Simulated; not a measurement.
BeSe (zinc blende, F-43m), a = b = c = 5.129 Å, α = β = γ = 90.00°; the cell used has 2 atoms.

Relaxed with PBEsol. PBEsol (plane waves, PAW) gives a gap of 2.47 eV.

Question: What gap does HSE06 give on the same cell (PAW)?

Answer: 3.45 eV, 0.98 eV more. The hybrid was solved on a coarser mesh and at special points; the gap given is the minimum over both.

| k | v1 PBEsol | c1 PBEsol | v1 HSE06 | c1 HSE06 |
|---|---|---|---|---|
| Γ | 0.00 | 4.29 | ___ | ___ |
| X | -2.70 | 2.47 | -2.92 | 3.45 |
| L | -1.09 | 4.29 | ___ | ___ |
| W | -3.37 | 6.03 | ___ | ___ |
| K | -2.26 | 3.63 | ___ | ___ |

Question: Top valence (v1) and lowest conduction level (c1) in eV from each method's valence maximum (which need not be a listed point): supply the withheld HSE06 values.

Answer: 
- W, v1 HSE06: -3.59
- W, c1 HSE06: 7.12
- K, v1 HSE06: -2.43
- K, c1 HSE06: 4.65
- L, v1 HSE06: -1.18
- L, c1 HSE06: 5.38
- Γ, v1 HSE06: 0.00
- Γ, c1 HSE06: 5.53

Cost on shared cores: the PBEsol run (SCF on a 9×9×9 mesh, then bands and DOS) about 13 core-seconds (a rough figure), the HSE06 run (SCF on 7×7×7, then a few points) around 110 core-seconds (rough); the tasks are unlike.

The PBEsol relaxation kept the symmetry of its start. Scalar-relativistic: spin–orbit coupling is off unless named, which matters more the heavier the elements.

Potentials: the earlier of the program's two PAW sets. The files were generated under PBE; for other functionals the program regenerates the frozen cores, and for LDA and PBEsol the local potential too.
